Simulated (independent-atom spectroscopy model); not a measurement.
X-ray reflectivity of GaP / Si

Calculated: specular X-ray reflectivity by Parratt recursion with Névot-Croce roughness and Henke factors; no beam divergence or background; θ is the grazing angle of incidence, not 2θ. Photon energy 17479.3 eV; layers from the top.

| layer | density (g/cm³) | thickness (nm) | roughness of its top (nm) |
| --- | --- | --- | --- |
| GaP | 4.08 | 24.7 | 0.49 |
| Si | 2.33 | substrate | 0.79 |

(θ (°), log₁₀ R): (0.070, -0.02), (0.090, -0.03), (0.110, -0.06), (0.130, -0.21), (0.150, -1.27), (0.170, -1.18), (0.190, -1.49), (0.210, -2.27), (0.230, -1.96), (0.250, -2.04), (0.270, -2.62), (0.290, -2.74), (0.310, -2.51), (0.330, -2.72), (0.350, -3.26), (0.370, -3.14), (0.390, -3.00), (0.410, -3.25), (0.430, -3.69), (0.450, -3.52), (0.470, -3.43), (0.490, -3.67), (0.510, -4.04), (0.530, -3.89), (0.550, -3.81), (0.570, -4.04), (0.590, -4.35), (0.610, -4.24), (0.630, -4.17), (0.650, -4.37), (0.670, -4.64), (0.690, -4.57), (0.710, -4.52), (0.730, -4.69), (0.750, -4.92), (0.770, -4.89), (0.790, -4.85), (0.810, -4.99), (0.830, -5.19), (0.850, -5.20)

The reflectivity stays below one half from 0.15° on. Away from its ends the grid shows 9 minima deeper than 0.02 in log₁₀ R, and log₁₀ R is -5.2 at 0.85°.
